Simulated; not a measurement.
The cell whose phonons are given is a generated cell of Be: the first start was made by placing the elements on the sites of a structure type, and the end was not matched to a known phase here, so it may be hypothetical. Known forms of Be include space group No. 194.

Phonons of a relaxed structure of Be by density-functional perturbation theory (low response-accuracy setting, no LO–TO term) at Γ and zone-boundary points with q components 0 or ½ of the primitive reciprocal vectors. The numbers are results of r2SCAN (plane waves to 500 eV, PAW, scalar-relativistic), not measurements. Γ-centred k-mesh 22×22×14, Fermi–Dirac smearing 0.05 eV. The values are rounded to 5 cm⁻¹; in metals and narrow-gap cells they move by 10 % and more with mesh and smearing.

```
CELL_PARAMETERS angstrom
      1.10329    -4.14707     0.00000
      1.10329     4.14707     0.00000
      0.00000     0.00000     3.50491
ATOMIC_POSITIONS crystal
  Be 0.43465 0.56535 0.25000
  Be 0.82999 0.17001 0.75000
  Be 0.17001 0.82999 0.25000
  Be 0.56535 0.43465 0.75000
```

Space group Cmcm (No. 63).

Q: Is this structure dynamically stable at those wavevectors?

A: It is dynamically unstable: imaginary modes at Γ (75i cm⁻¹), Y (½, ½, 0) (205i cm⁻¹).

Q: Give the phonon wavenumbers.

A: 
```tsv
q	wavenumbers (cm⁻¹; i marks imaginary)
Γ	75i, 0 (×3), 375, 425, 450, 465, 525, 670, 680, 745
S (½, 0, 0)	325 (×2), 440, 445, 460, 545, 605, 625, 640, 665 (×2), 720
Y (½, ½, 0)	205i, 135, 155, 345, 360, 480, 485, 515, 525, 550, 605, 745
Z (0, 0, ½)	230 (×2), 325 (×2), 365 (×2), 445 (×2), 540 (×2), 725 (×2)
```

Q: The atoms are displaced along the most unstable mode at Γ (largest move 0.15 Å) and cell and atoms are relaxed. What results?

A: The pattern moves Be by 1.00 (largest amplitude of each element, relative to the largest of all) and lowers the symmetry to P2₁/m (No. 11) in a cell of 4 atoms. On relaxation it does not go back: it reaches P6₃/mmc (No. 194), hcp (Mg type), 0.13 eV/atom below the parent; volume -1.5 %.

Space group P6₃/mmc (No. 194); a = b = 2.2631 Å, c = 3.5630 Å, α = β = 90.00°, γ = 120.00°

```csv
atom,site,symmetry,x,y,z
Be,2c,-6m2,0.3333,0.6667,0.2500
```

No spin polarisation in the result.
